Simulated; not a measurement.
A plane-wave DFT run (scalar-relativistic PAW potentials unless the input names others): input and command.

```yaml
crystal:
  lattice:
    - [0.0, 4.7899860157, 4.7899860157]
    - [4.7899860157, 0.0, 4.7899860157]
    - [4.7899860157, 4.7899860157, 0.0]
  atoms:
    - { symbol: Ba, position: [0.625, 0.625, 0.625] }
    - { symbol: Ba, position: [0.125, 0.625, 0.625] }
    - { symbol: Ba, position: [0.625, 0.625, 0.125] }
    - { symbol: Ba, position: [0.625, 0.125, 0.625] }
    - { symbol: S, position: [0.0, 0.0, 0.0] }
    - { symbol: S, position: [0.25, 0.25, 0.25] }
basis:
  ecutwfc: 420
  ecutrho_ratio: 2
kpoints:
  mp_grid: { grid: [8, 8, 8] }
hamiltonian:
  xc: pbe
scf:
  occupations: { method: gaussian, width: 0.1 }
  max_iter: 75
output:
  forces: true
  eigenvalues: true
  stress: true
```

```bash
dft run input.yaml --threads 1 --pin off --max-ram 2560MiB --backend cpu --events-out ev --progress --plain --runs-dir out
```

Abridged log:
```
Warning: basis.ecutrho_ratio = 2 (ecutrho = 840 eV) is below the records' recommended 1680 eV
Basis set: ecut = 420 eV, 4285 PW (Γ), exchange–correlation on 80×80×80 points (8 copies of the dense FFT grid, shifted against one another)
Bands: 32, of which v1, the nominal top of the filled ones, is band 26 counted from 1 (25 counted from 0)
Symmetry: 48 space group operations
k-points: 29 of 512
SCF iter   1: F=—  HF=-25602.783663 eV  |F-HF|=—  |Δ(HF+E_count)|=         —  Δρ=5.34e-3  dr2=1.47e-1  ethr=1.77e-3  ⟨swp⟩=10.7  Hψ=6124  notcnv=0
SCF iter   2: F=—  HF=-25602.753177 eV  |F-HF|=—  |Δ(HF+E_count)|=   3.05e-2  Δρ=2.78e-3  dr2=3.64e-2  ethr=2.82e-4  ⟨swp⟩=1.6  Hψ=1221  notcnv=0  defer=6
SCF iter   3: F=—  HF=-25602.744588 eV  |F-HF|=—  |Δ(HF+E_count)|=   8.59e-3  Δρ=7.84e-4  dr2=2.28e-3  ethr=7.01e-5  ⟨swp⟩=2.2  Hψ=1570  notcnv=0  defer=6
SCF iter   4: F=—  HF=-25602.744629 eV  |F-HF|=—  |Δ(HF+E_count)|=   4.11e-5  Δρ=1.98e-4  dr2=1.11e-4  ethr=4.38e-6  ⟨swp⟩=2.1  Hψ=1561  notcnv=0  defer=6
SCF iter   5: F=—  HF=-25602.744713 eV  |F-HF|=—  |Δ(HF+E_count)|=   8.46e-5  Δρ=4.27e-5  dr2=6.05e-6  ethr=2.13e-7  ⟨swp⟩=2.9  Hψ=1759  notcnv=0  defer=6
SCF iter   6: F=—  HF=-25602.744668 eV  |F-HF|=—  |Δ(HF+E_count)|=   4.51e-5  Δρ=9.58e-6  dr2=5.86e-7  ethr=1.16e-8  ⟨swp⟩=3.0  Hψ=1803  notcnv=0  defer=13
SCF iter   7: F=-25602.744669 eV  HF=-25602.744669 eV  |F-HF|=5.94e-9  |Δ(HF+E_count)|=   1.10e-7  Δρ=2.93e-6  dr2=4.47e-8  ethr=1.92e-10  ⟨swp⟩=9.6  Hψ=4598  notcnv=0
SCF 1 converged in 7 iterations: F = -25602.744669 eV  dr2 = 4.47e-8
SCF converged after 7 iterations
Free energy (F): -25602.744669 eV
Harris-Foulkes:  -25602.744669 eV  (|F-HF|=5.94e-9)
Internal energy: -25602.713129 eV  (E = F + TS)
E sigma→0 (E₀):  -25602.728899 eV
Entropy (-TS):   -0.031539 eV (-5.257 meV/atom)
Fermi energy:    8.303377 eV
--- Forces (eV/Å), atoms counted from 1 ---
  atom   1  Ba     0.00000000     0.00000000     0.00000000
  atom   2  Ba     0.00000000     0.00000000     0.00000000
  atom   3  Ba     0.00000000     0.00000000     0.00000000
  atom   4  Ba     0.00000000     0.00000000     0.00000000
  atom   5  S      0.00000000     0.00000000     0.00000000
  atom   6  S      0.00000000     0.00000000     0.00000000
--- Stress (GPa, compression-positive) ---
        0.021166       0.000000       0.000000
        0.000000       0.021166       0.000000
        0.000000       0.000000       0.021166
  P = ⅓ Tr σ = 0.0212 GPa (0.212 kbar)
settings of this run that can trade accuracy for cost: basis.ecutrho_ratio < 4. Do not mix this run's numbers with those of runs without the same settings; the input reference describes each key
```

One setting here is unusual or wrong in general: a density cutoff too low for products of the waves, which reach up to 4 times the waves' cutoff (basis.ecutrho_ratio: not typed → 2). For this cell it did little harm to the result: the run converged in 7 SCF iterations with an energy at zero smearing within 0.01 meV/atom of the reference's, pressure 0.02 GPa, largest force 0.000 eV/Å, no gap on the mesh. A reference run on usual settings, whose relaxation ended at this geometry, converged, and the end of its own relaxation has pressure 0.02 GPa, largest force 0.000 eV/Å, no gap on the mesh.

The run took 19 s on 1 thread of Arm Neoverse V2, on a shared host, peak memory 0.48 GiB.